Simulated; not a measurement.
The relaxed structure here is a generated cell of Ru: the first start was made by placing the elements on the sites of a structure type, and the end was not matched to a known phase here, so it may be hypothetical. Known forms of Ru include space group No. 194.

A relaxed structure of Ru. All values below come from PBE (plane waves to 420 eV, PAW, scalar-relativistic).

```xyz
8
Lattice="4.8568 0.0000 0.0000 0.0000 4.8568 0.0000 0.0000 0.0000 4.8568" Properties=species:S:1:pos:R:3 pbc="T T T"
Ru     0.7232     0.7232     0.7232
Ru     3.1516     1.7052     4.1336
Ru     4.1336     3.1516     1.7052
Ru     1.7052     4.1336     3.1516
Ru     4.1336     4.1336     4.1336
Ru     1.7052     3.1516     0.7232
Ru     0.7232     1.7052     3.1516
Ru     3.1516     0.7232     1.7052
```

Question: Find the space group and the Wyckoff positions (tolerance 0.01 Å).

Answer: Space group Pa-3 (No. 205); a = 4.857 Å, b = 4.857 Å, c = 4.857 Å, α = 90.00°, β = 90.00°, γ = 90.00°

```csv
atom,site,symmetry,x,y,z
Ru,8c,.3.,0.1489,0.1489,0.1489
```

Question: Give the shortest distances between elements (the closest pairs, up to four, under 3.6 Å).

Answer: Ru–Ru 2.51 Å.

```json
{
  "volume_per_atom": "14.32 Å³",
  "band_gap": "zero (metallic)",
  "Density of states at the Fermi level": "about 1.2 states/eV/atom (0.05 eV Fermi–Dirac broadening, 10×10×10 k-mesh)"
}
```

No spin polarisation in the result.

The run could not lower the symmetry of its start; a shaken copy of this end point relaxes with PBE to P2₁/c (No. 14), 0.15 eV/atom lower.
